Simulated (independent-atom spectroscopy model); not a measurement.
## Ion backscattering of Gd₃Mn₂C₆

Material: Gd₃Mn₂C₆, density 7.506 g/cm³ (from a DFT-relaxed cell). Simulated ion backscattering from a thin film (Rutherford cross sections with L'Ecuyer screening, mean atomic weights, no energy loss or resonances); ideal resolution, and atoms about as light as the ion give no peak.

Conditions: 0.1 MeV ¹H ions, scattering angle 160°.

| energy (keV) | assignment | relative intensity | kinematic factor | cross section (b/sr) |
| --- | --- | --- | --- | --- |
| 72.2 | C | 2.0 | 0.7217 | 4.87 |
| 93.1 | Mn | 11.2 | 0.9313 | 82.9 |
| 97.5 | Gd | 100.0 | 0.9755 | 493 |

Q: How do the shares of the listed intensity compare with the atomic fractions?

A: Gd: 88.4 % of the intensity, 27.3 % of the atoms; Mn: 9.9 % of the intensity, 18.2 % of the atoms; C: 1.7 % of the intensity, 54.5 % of the atoms. The Rutherford cross section grows roughly as Z².
